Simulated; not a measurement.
**Computed properties of LuB₂Os₃**

LuB2Os3:
```xyz
6
Lattice="5.4910 0.0000 0.0000 -2.7455 4.7554 0.0000 0.0000 0.0000 3.0108" Properties=species:S:1:pos:R:3 pbc="T T T"
B      0.0000     3.1702     0.0000
B      2.7455     1.5851     0.0000
Os     2.7455     0.0000     1.5054
Os     1.3728     2.3777     1.5054
Os    -1.3728     2.3777     1.5054
Lu     0.0000     0.0000     0.0000
```

Space group P6/mmm (No. 191); conventional cell a = 5.491 Å, b = 5.491 Å, c = 3.011 Å, α = 90.00°, β = 90.00°, γ = 120.00°.

Method: r²SCAN in a plane-wave PAW code. The cell and atoms are relaxed at this level. Other levels are named where they apply.

Cell and energy:

```
Quantity                                                       Value
-----------------------------------------------------  -------------
Volume per atom                                             13.10 Å³
Density                                                  16.21 g/cm³
Formation energy from the elements (no fitted shifts)  -0.37 eV/atom
```

Electronic structure:

```
Property                                                                     Value
------------------------------------  --------------------------------------------
Electronic character                                             metallic (no gap)
Density of states at the Fermi level  0.41 states/eV per atom (mean over ±0.08 eV)
Gap with spin–orbit coupling                                       none (metallic)
```

Mechanics:

```
Item                                                                                          Value
--------------------------------------------  -----------------------------------------------------
Bulk modulus (Birch–Murnaghan fit)                                                          279 GPa
Pressure derivative B′                                                                          4.3
Elastic constants (relaxed ions, GPa)         C11 = 427, C12 = 230, C13 = 180, C33 = 478, C44 = 163
Mechanical stability                                         stable (all eigenvalues of C positive)
Hill bulk and shear moduli                                                          279 and 131 GPa
Young's modulus                                                                             339 GPa
Poisson's ratio                                                                                0.30
Debye temperature from the elastic constants                                                  401 K
```

Charges:

```
Quantity                               Value
-------------  -----------------------------
Bader charges  B -0.23, Os -0.41, Lu +1.69 e
```

The workflow started from an entry of the Crystallography Open Database (COD). Its standing as an ambient phase is unchecked. The cell was relaxed with r²SCAN under the symmetry of its start; its stability against distortions is not shown here. The run is not spin-polarised. As this level gives no gap, shear constants depend on the k-mesh and smearing (Fermi–Dirac, 0.1 eV here). On the denser mesh and wider smearing of the elastic run this cell carries a stress of 0.4 GPa. The references are the lowest solids computed at this level, not always the standard phases. Scalar-relativistic: spin–orbit coupling is off unless named, which matters more the heavier the elements.

Potentials: the later of the program's two PAW sets.
